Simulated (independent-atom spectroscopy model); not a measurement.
Model calculation of the angle-resolved photoelectron peak ratio of a uniform film on a substrate, with effective attenuation lengths from TPP-2M inelastic mean free paths (nominal band gaps) corrected for elastic scattering by the single-scattering albedo, Dirac-Hartree-Slater cross sections, magic-angle geometry in the dipole approximation. Angles are from the surface normal. Film ZnO (5.05 g/cm³) on SiC (3.21 g/cm³), photon energy 1486.7 eV, peaks Zn 2p3/2 (film) and C 1s (substrate).

Attenuation lengths: 0.920 nm for the film peak in the film, 2.00 nm for the substrate peak in the film and 2.32 nm in the substrate.

Task: The model is R = R∞·[1 − exp(−d/(L_f cos θ))]/exp(−d/(L_s cos θ)), with L_f and L_s the lengths of the film and substrate peaks in the film, and R∞ = 5.873 the ratio of the two bulk signals. How thick is the film?

```tsv
emission angle (°)	film/substrate ratio
0	4.44
10	4.51
20	4.73
30	5.14
40	5.84
45	6.34
50	7.02
55	7.94
```

Result: d = 0.70 nm. At normal emission 1 − exp(−d/L_f) = 0.533 and exp(−d/L_s) = 0.705, which gives R ≈ 4.44.
